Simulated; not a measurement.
AlN (rock salt, space group No. 225) at seven volumes, r²SCAN in a plane-wave PAW code, scaled uniformly. One row is withheld.

```
V (Å³/atom)  P (GPa)  gap on the k-mesh (eV)
-----------  -------  ----------------------
7.481              ?                       ?
7.728          19.29                    5.88
7.975           8.93                    5.84
8.221           0.00                    5.52
8.468          -7.70                    5.23
8.715         -14.35                    4.95
8.961         -20.08                    4.68
```

Task: Fit the shown pressures and predict the withheld one.

Result: P = (3/2)B₀(x^(7/2) − x^(5/2))[1 + (3/4)(B′ − 4)(x − 1)] with x = (V₀/V)^(2/3). Least squares on the six rows gives V₀ = 8.221 Å³/atom, B₀ = 276 GPa, B′ = 3.93. At V = 7.481, x = 1.0649 and P = 31.34 GPa. The run itself gave 31.30 GPa.

Task: Do the same for the gap.

Result: A parabola in y = ln(V/V₀) gives E_g = 5.53 + (-8.0)y + (-25)y² eV; at y = -0.0943 that is 6.06 eV. The run gave 5.82 eV, so one smooth curve does not hold; the edges may move to other bands or points.

Space group Fm-3m (rock salt). This is a known high-pressure phase of the composition, relaxed here at zero pressure, without thermal motion, and then scaled. The r²SCAN relaxation started from a distorted orthorhombic cell of eight atoms, which turned into rock salt as its volume changed by -17 %. Whether other distortions lower the energy is not shown.

Potentials: the earlier of the program's two PAW sets. The files were generated under PBE; for other functionals the program regenerates the frozen cores, and for LDA and PBEsol the local potential too.
